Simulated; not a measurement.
A geometry of BaF2 away from equilibrium: step 11 of the relaxation of a relaxed BaF2 cell with one F and one Ba atom exchanged in a cell of 6 atoms. Method: PBEsol (plane waves to 420 eV, PAW, scalar-relativistic). Γ-centred k-mesh 7×7×7 on the run's cell (coarser than for final values), Fermi–Dirac smearing 0.05 eV. The plane waves were selected for a different cell earlier on the path.

```xyz
6
Lattice="-0.2041 6.1680 6.1680 2.9820 0.0000 2.9820 2.9820 2.9820 0.0000" Properties=species:S:1:pos:R:3 pbc="T T T"
F     -0.7163     0.7163     0.7163
Ba     0.6482     2.3338     2.3338
F      2.0977     0.8842     0.8842
Ba     0.5189     5.4450     5.4450
F      3.8740     5.0719     5.0719
F      4.9951     6.9327     6.9327
```

Problem. What forces act on the atoms (eV/Å)?

Solution. 
| atom | Fx | Fy | Fz |
|---|---|---|---|
| F1 | 0.12 | -0.12 | -0.12 |
| Ba2 | -0.46 | 0.46 | 0.46 |
| F3 | 0.08 | -0.08 | -0.08 |
| Ba4 | 0.36 | -0.36 | -0.36 |
| F5 | -0.13 | 0.13 | 0.13 |
| F6 | 0.03 | -0.03 | -0.03 |

The path ends in R3m (No. 160). No spin polarisation in the result.

The run could not lose the symmetry of its start.

The runs began from a structure in Materials Project; this end point is another cell, not compared with measured phases.
